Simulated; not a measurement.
TiO2:
```
CELL_PARAMETERS angstrom
      6.08032     1.86499     0.00000
     -6.08032     1.86499     0.00000
     -1.90523     0.00000     6.25065
ATOMIC_POSITIONS crystal
  Ti 0.80496 0.19504 0.71644
  Ti 0.19504 0.80496 0.28356
  Ti 0.10093 0.89907 0.70849
  Ti 0.89907 0.10093 0.29151
  O  0.05830 0.94170 0.37000
  O  0.94170 0.05830 0.63000
  O  0.63829 0.36171 0.70514
  O  0.36171 0.63829 0.29486
  O  0.13370 0.86630 0.00341
  O  0.86630 0.13370 0.99659
  O  0.73622 0.26378 0.34817
  O  0.26378 0.73622 0.65183
```

This is the PBEsol-relaxed structure. Tensor components refer to the Cartesian frame of this cell.

All from the unnamed program at the PBEsol level (PAW), unless another level is named. Estimate the Born charges (a third of the trace).

Ti +5.73 to +6.14, O -3.15 to -2.73 e.

Next, the electronic dielectric constant ε∞ (DFPT)?

5.90 (xx), 6.12 (yy), 6.20 (zz).

Space group C2/m. The workflow started from a Materials Project entry (that database holds measured and hypothetical structures alike); the Crystallography Open Database copy checked does not list it. It is not the phase usual at ambient conditions (space group No. 61, 136, 141). Symmetry was held in the PBEsol relaxation; whether a distortion lowers the energy is not shown. The run is not spin-polarised.

Potentials: the earlier of the program's two PAW sets. The files were generated under PBE; for other functionals the program regenerates the frozen cores, and for LDA and PBEsol the local potential too.
